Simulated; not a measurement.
A slice through VO$_{2}$ (rutile). The slice is one period of a (-1 1 0) plane (indices of the conventional cell) through atoms, with edges u (2.80 Å) and v (6.42 Å, at 90° to u); positions are given as fractions (u, v).

These are PBEsol (plane waves to 420 eV, PAW, scalar-relativistic) values and carry that method's errors. k mesh 8×8×13. Near the nuclei the fields are pseudised (PAW); where an atom keeps semicore shells as valence, they peak there. Relaxed VO2 ends ferromagnetic. The relaxation of VO2 began in P2_1/c and ended in this group. This is a high-temperature form of VO2. VO2 is run spin-polarised and with no Hubbard U. VO2 was relaxed with its symmetry unable to fall. Other magnetic orders were not checked, so this need not be the ground state.

```
|@@#+-:::-+#@|
|%#*=-===-=*#|
|*+===+++===+|
|---=*###*=--|
|.:-+*%%%*+-:|
|..-+#%%%#+-.|
| .:=*###*=:.|
|  .-=***=-. |
|  .:-===-:. |
|  .:--=--:. |
|...:=+*+=:..|
|..:=*#%#*=:.|
|::-+#@@@#+-:|
|::-+%@@@%+-:|
|::-+#@@@#+-:|
|..:=*#%#*=:.|
|...:=+*+=:..|
|  .:--=--:. |
|  .:-===-:. |
|  .-=***=-. |
| .:=*###*=:.|
|..-+#%%%#+-.|
|.:-+*%%%*+-:|
|---=*###*=--|
|*+===+++===+|
|%#*=-===-=*#|
|@@#+-:::-+#@|
|@@%+-:::-+%@|
```
Scale: ten equal steps from -1.09 (start of ' ') to 1.22 (end of '@'), in the order ' .:-=+*#%@'. Values: log₁₀ of the valence density in e/Å³. The map has 12 points along u (one character each, u = 0 at the left) and 28 along v (v = 0 in the bottom row). The scale is logarithmic, as a density can span decades between atoms and voids.

### Question
Where are the atoms on this slice, and which are they?

### Answer
V at (0.00, 0.00); V at (0.50, 0.50); O at (0.50, 0.20); O at (0.50, 0.80).
